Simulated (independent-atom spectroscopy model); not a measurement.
**SnClF: ion backscattering**

Material: SnClF, density 4.243 g/cm³ (from a cell in the Crystallography Open Database). Simulated ion backscattering from a thin film (Rutherford cross sections with L'Ecuyer screening, mean atomic weights, no energy loss or resonances); ideal resolution, and atoms about as light as the ion give no peak.

Conditions: 2 MeV ⁴He ions, scattering angle 170°.

```
energy (keV)  assignment  relative intensity  kinematic factor  cross section (b/sr)
         856           F                 3.0            0.4278                0.0974
        1275          Cl                11.4            0.6375                 0.370
        1749          Sn               100.0            0.8747                  3.25
```
